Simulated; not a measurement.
**CmSi in the CrB-type structure: a workflow**

Computed with an electronic-structure code (plane waves, PAW, 420 eV cutoff): PBE+U (U_eff = 4 eV on Cm 5f), scalar-relativistic, collinear spin, 8×8×8 k-mesh, Gaussian smearing of 0.05 eV. The datasets are the program's generated set soft_2.

The cell came from substitution into a structure type; no database entry of this phase was matched, which doesn't show that none exists.

The first cell:

```yaml
crystal:
  lattice:
    - [2.11955, -5.60099, 0.00000]
    - [2.11955, 5.60099, 0.00000]
    - [0.00000, 0.00000, 4.17704]
  atoms:
    - { symbol: Cm, position: [0.85475, 0.14525, 0.25000] }
    - { symbol: Cm, position: [0.14525, 0.85475, 0.75000] }
    - { symbol: Si, position: [0.56400, 0.43600, 0.25000] }
    - { symbol: Si, position: [0.43600, 0.56400, 0.75000] }
```

Moments typed, the run going on from the state of an earlier one (μB, in the order of the atoms): 7.0, 7.0, 0.0, 0.0.

The first steps of the search for zero pressure:

```csv
run,level,k-mesh,kind,V (Å³/atom),P (GPa),gap on the mesh (eV),largest moment (μB)
1,PBE+U,6×6×4,fixed cell,24.79,-5.0,metal,7.09
2,PBE+U,6×6×4,"shape and atoms relaxed, volume fixed",24.79,-5.2,metal,7.06
```

Question: At which volume does PBE+U reach zero pressure?

Answer: 22.93 Å³/atom, about 7.5 % under the start.

The steps that followed:

```csv
run,level,k-mesh,kind,V (Å³/atom),P (GPa),E − E(final) (meV/atom),gap on the mesh (eV),largest moment (μB)
3,PBE+U,6×6×4,"shape and atoms relaxed, volume fixed",23.93,-3.1,–,metal,7.03
4,PBE+U,6×6×4,"shape and atoms relaxed, volume fixed",22.92,0.0,–,metal,7.00
5,PBE+U,8×8×8,"shape and atoms relaxed, volume fixed",22.92,0.1,0.0,metal,7.00
6,PBE+U,8×8×8,"shape and atoms relaxed, volume fixed",23.01,-0.3,0.1,metal,7.00
7,PBE+U,8×8×8,"shape and atoms relaxed, volume fixed",22.93,0.0,0.0,metal,7.00
```

The cell is relaxed to zero pressure at this level.

The final structure (symmetry read at 0.01 Å). The structure is orthorhombic, space group Cmcm (No. 63). The conventional cell has a = 4.311 Å, b = 10.872 Å, c = 3.914 Å, α = 90.00°, β = 90.00°, γ = 90.00°. Cm (site symmetry m2m) is surrounded by 7 Si at 3.02 to 3.18 Å. Si (site symmetry m2m) is surrounded by 2 Si at 2.49 Å. (Neighbours are counted to 15 % beyond the shortest distance.)

```json
{"atom": "Cm", "site": "4c", "symmetry": "m2m", "x": "0.0000", "y": "0.1441", "z": "0.7500"}
{"atom": "Si", "site": "4c", "symmetry": "m2m", "x": "0.0000", "y": "0.4290", "z": "0.7500"}
```

Of 6 converged starts of the open shells, 6 reached the lowest state found. Among 3 magnetic starts the lowest energy, to 0.5 meV/atom, came from: ferromagnetic. The next state (antiferromagnetic in the cell, signs +-) lies 28.9 meV/atom higher. At the final geometry the gap, band path included, is zero (metallic) and the site spin moments are Cm 7.00 μB. The runs in the table took roughly 24 core-minutes.

For elements this heavy, spin–orbit coupling would shift levels and gaps; it isn't included here. The run wasn't fully tested for a lower electronic state. Site moments are of spin, integrated over atomic spheres.
